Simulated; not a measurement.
hypothetical PbTe (zinc blende)

```
PbTe
1.0
    0.00000     3.60302     3.60302
    3.60302     0.00000     3.60302
    3.60302     3.60302     0.00000
Te Pb
1 1
Direct
  0.75000   0.75000   0.75000
  0.00000   0.00000   0.00000
```

The slice is a {100} plane (indices of the conventional cell) through the point (0.000, 0.000, 0.000) (fractional), spanned by u = [100] and v = [0 1 -1] in vectors of this cell: u (5.10 Å) and v (5.10 Å, at 90° to u). It covers one period; positions are fractions (u, v).

These are PBEsol (plane waves to 420 eV, PAW, scalar-relativistic) values and carry that method's errors. k mesh 8×8×8. These are valence fields of a PAW run, semicore shells included where kept as valence: close to a nucleus they are smooth pseudo fields. PbTe was placed on the zincblende prototype; in this space group it isn't among the measured cells at hand, so it is a hypothetical phase, unless it forms under other conditions; the measured ambient cells at hand have space group No. 225. PbTe was relaxed with its symmetry unable to fall. Spin-orbit coupling is left out, though Pb and Te are heavy.

Problem. Predict the map of the density of the lowest conduction band (whole band as if filled, smooth part) on the slice.

Solution. 
| v \ u | 0.00 | 0.12 | 0.25 | 0.38 | 0.50 | 0.62 | 0.75 | 0.88 |
|---|---|---|---|---|---|---|---|---|
| 0.88 | 0.006 | 0.044 | 0.045 | 0.017 | 0.011 | 0.017 | 0.045 | 0.044 |
| 0.75 | 0.051 | 0.045 | 0.025 | 0.011 | 0.008 | 0.011 | 0.025 | 0.045 |
| 0.62 | 0.020 | 0.017 | 0.011 | 0.007 | 0.005 | 0.007 | 0.011 | 0.017 |
| 0.50 | 0.012 | 0.011 | 0.008 | 0.005 | 0.005 | 0.005 | 0.008 | 0.011 |
| 0.38 | 0.020 | 0.017 | 0.011 | 0.007 | 0.005 | 0.007 | 0.011 | 0.017 |
| 0.25 | 0.051 | 0.045 | 0.025 | 0.011 | 0.008 | 0.011 | 0.025 | 0.045 |
| 0.12 | 0.006 | 0.044 | 0.045 | 0.017 | 0.011 | 0.017 | 0.045 | 0.044 |
| 0.00 | 0.002 | 0.006 | 0.051 | 0.020 | 0.012 | 0.020 | 0.051 | 0.006 |

Values: density of the lowest conduction band (whole band as if filled, smooth part) in e/Å³.
